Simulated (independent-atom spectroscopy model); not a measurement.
## Ba₂CaMoO₆: calculated X-ray and electron spectroscopy data

Density 5.719 g/cm³ (from a cell in the Crystallography Open Database); formula mass 507 g/mol; mass fractions Ba 54.2 %, Ca 7.9 %, Mo 18.9 %, O 18.9 %.

**Electron-excited X-ray lines.** Line intensities are computed for a thin foil, without absorption or detector efficiency. Only a fixed set of main lines is modelled (Kα, Kβ; from Sc Lℓ, Lη, Lα, Lβ1-4,6,15, Lγ1-3; from Gd Mα and Mβ, which are rough), and Siegbahn partners within 80 eV are merged at their weighted mean. Lines under 0.5 % are left out.

Conditions: 60 keV beam, spectrum up to 40 keV.

```
energy (keV)  assignment  relative intensity
       0.525     O Kα1,2               100.0
       2.016       Mo Lℓ                 1.2
       2.293    Mo Lα1,2                31.7
       2.395      Mo Lβ1                11.4
       2.467    Mo Lβ3,4                 2.5
       2.518   Mo Lβ2,15                 1.1
       3.690    Ca Kα1,2                27.8
       3.954       Ba Lℓ                 1.9
       4.013    Ca Kβ1,3                 3.5
       4.331       Ba Lη                0.59
       4.465    Ba Lα1,2                48.2
       4.827      Ba Lβ1                21.2
       4.897    Ba Lβ3,4                 8.3
       5.157   Ba Lβ2,15                 7.6
       5.531      Ba Lγ1                 3.4
       5.804    Ba Lγ2,3                 1.9
      17.374      Mo Kα2                 2.7
      17.479      Mo Kα1                 5.2
      19.601    Mo Kβ1,3                 1.3
      31.817      Ba Kα2                 1.1
      32.194      Ba Kα1                 2.0
      36.353    Ba Kβ1,3                0.58
```

**Photon attenuation.** Computed as the mass-weighted sum of elemental attenuation coefficients from the Elam tables.

```tsv
hν (keV)	μ/ρ (cm²/g)	half-value layer (mm)	photo (%)	coherent (%)	incoherent (%)
3.55	596.8	0.00203	99.2	0.8	0.0
8.048	222.7	0.00544	98.8	1.2	0.0
15	42.51	0.0285	96.5	3.2	0.2
17.48	28.13	0.0431	95.5	4.1	0.3
30	11.08	0.109	93.9	5.0	1.0
46.5	10.79	0.112	96.2	2.7	1.1
100	1.447	0.837	86.3	5.5	8.2
140.5	0.6302	1.92	75.2	6.9	17.8
511	0.09250	13.1	14.9	4.1	81.0
517	0.09167	13.2	14.6	4.1	81.3
```

**Photoelectron survey.** Simulated without chemical shifts from Dirac-Slater cross sections, dipole angular factors and TPP-2M paths; analyser transmission is flat. The TPP-2M gap parameter is set to 0, which shortens the paths if the solid is an insulator. Listed are full shells bound by more than 14 eV, with kinetic energy above 150 eV and area above 1 % of the strongest (a doublet is listed only if both partners pass the cuts on binding and kinetic energy, and then whole if its stronger partner passes 1 %); Auger lines and the 2s levels of N, O and F are left out, and shallow levels are bands in real solids.

Conditions: photon energy 1486.7 eV, 90° between source and analyser.

| binding energy (eV) | assignment | relative intensity |
| --- | --- | --- |
| 14.8 | Ba 5p3/2 | 3.1 |
| 17.0 | Ba 5p1/2 | 1.5 |
| 25.4 | Ca 3p | 1.8 |
| 30.3 | Ba 5s | 1.7 |
| 35.5 | Mo 4p3/2 | 3.2 |
| 37.6 | Mo 4p1/2 | 1.7 |
| 44.3 | Ca 3s | 1.4 |
| 63.2 | Mo 4s | 1.7 |
| 89.9 | Ba 4d5/2 | 23.7 |
| 92.6 | Ba 4d3/2 | 16.5 |
| 178.6 | Ba 4p3/2 | 19.0 |
| 192.0 | Ba 4p1/2 | 9.2 |
| 227.9 | Mo 3d5/2 | 17.1 |
| 231.1 | Mo 3d3/2 | 11.8 |
| 253.5 | Ba 4s | 7.9 |
| 346.2 | Ca 2p3/2 | 9.7 |
| 349.7 | Ca 2p1/2 | 5.0 |
| 394.0 | Mo 3p3/2 | 18.0 |
| 411.6 | Mo 3p1/2 | 9.0 |
| 438.4 | Ca 2s | 8.1 |
| 506.3 | Mo 3s | 7.0 |
| 532.0 | O 1s | 50.5 |
| 780.5 | Ba 3d5/2 | 100.0 |
| 795.7 | Ba 3d3/2 | 67.8 |
| 1063.0 | Ba 3p3/2 | 34.5 |
| 1137.0 | Ba 3p1/2 | 13.8 |
| 1293.0 | Ba 3s | 7.9 |
